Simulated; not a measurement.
### Question
YIn (CsCl type, Pm-3m) is relaxed with the unnamed program at the PBE level (PAW). What lattice parameters of the conventional cell result?

### Answer
a = 3.768 Å.

The workflow started from a Materials Project entry (that database holds measured and hypothetical structures alike); the Crystallography Open Database files this formula in space group No. 221, but the cells were not matched. Whether it is the stable phase at ambient conditions was not checked. The PBE relaxation kept the symmetry of its start; phonons on a q-mesh show no instability. No spin polarisation was allowed.

Potentials: the later of the program's two PAW sets.
